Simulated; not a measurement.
# W2N3 and its competing phases

Computed with DFT PBE, scalar-relativistic, plane waves, PAW. Settings: cutoff 420 eV, Γ-centred meshes spaced at most about 0.3 Å⁻¹, and about 0.25 Å⁻¹ or finer for metals (2π included), Gaussian smearing. No spin polarisation.

Formation energies are uncorrected and refer to the elements' standard structures at the same level (N₂ as a molecule).

All energies are static (0 K, no zero-point motion). Spin–orbit coupling, which can matter for W, is left out. A magnetic state wasn't ruled out in cells without spin, among them P-4m2.

The competitors are the elements and 4 reference phases of this chemical system (from databases or known types: W2N3, W3N4, WN, WN2), relaxed at the same level; other known phases may be missing.

The candidate was reached from: P2Rh3 type (P-4m2).

```
CELL_PARAMETERS angstrom
2.90498 0.00000 0.00000
0.00000 2.90498 0.00000
0.00000 0.00000 5.82373
ATOMIC_POSITIONS crystal
W 0.50000 0.00000 0.25816
W 0.00000 0.50000 0.74184
N 0.00000 0.00000 0.00000
N 0.50000 0.00000 0.63350
N 0.00000 0.50000 0.36650
```

**Question.** Is it stable, and against what?

**Answer.** Not the lowest form: another structure of the same formula lies lower. Its formation energy is -0.212 eV/atom. The lowest competing phase at this composition is this:

```
phase  space group             source  share of atoms  ΔE_f (eV/atom)
 W2N3   Cm (No. 8)  Materials Project          1.0000          -0.440
```

The candidate lies 0.23 eV/atom above this phase. The candidate matches no cell in the subsets of the Crystallography Open Database and the Materials Project at hand. A phase this far over the hull is unlikely to be made.
